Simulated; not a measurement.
Al$_{2}$O$_{3}$:
```yaml
crystal:
  lattice:
    - [2.38667, 1.37794, 4.33753]
    - [-2.38667, 1.37794, 4.33753]
    - [0.00000, -2.75589, 4.33753]
  atoms:
    - { symbol: Al, position: [0.14794, 0.14794, 0.14794] }
    - { symbol: Al, position: [0.85206, 0.85206, 0.85206] }
    - { symbol: Al, position: [0.35206, 0.35206, 0.35206] }
    - { symbol: Al, position: [0.64794, 0.64794, 0.64794] }
    - { symbol: O, position: [0.94417, 0.55583, 0.25000] }
    - { symbol: O, position: [0.05583, 0.44417, 0.75000] }
    - { symbol: O, position: [0.25000, 0.94417, 0.55583] }
    - { symbol: O, position: [0.75000, 0.05583, 0.44417] }
    - { symbol: O, position: [0.55583, 0.25000, 0.94417] }
    - { symbol: O, position: [0.44417, 0.75000, 0.05583] }
```

Relaxed with PBEsol. Special points in fractions of this cell's reciprocal vectors: Γ (0.000, 0.000, 0.000); T (0.500, 0.500, 0.500); H2 (0.766, 0.234, 0.500); H0 (0.500, -0.234, 0.234); L (0.500, 0.000, 0.000); S0 (0.367, -0.367, 0.000); S2 (0.633, 0.000, 0.367); F (0.500, 0.000, 0.500).

List the band energies nearest the valence-band maximum at these points for the unnamed program at the PBEsol level (PAW).

In eV from the valence-band maximum; about four levels below and three above (degenerate sets whole), none deeper than 8.9 eV; points with the same levels are listed once.

```
k                          below                  above
--  ----------------------------  ---------------------
Γ   -0.50 -0.50 -0.04 -0.04 0.00        6.04 8.93 10.61
T        -0.37 -0.37 -0.37 -0.37  8.48 8.48 10.93 10.93
H2       -0.84 -0.84 -0.50 -0.50    9.53 9.53 9.94 9.94
L        -0.90 -0.90 -0.27 -0.27    9.26 9.26 9.49 9.49
S0       -0.88 -0.85 -0.56 -0.27         9.35 9.35 9.55
F        -1.01 -0.91 -0.74 -0.25         9.42 9.55 9.73
```

Space group R-3c (corundum). The cell was relaxed with PBEsol under the symmetry of its start.

Potentials: the earlier of the program's two PAW sets. The files were generated under PBE; for other functionals the program regenerates the frozen cores, and for LDA and PBEsol the local potential too.
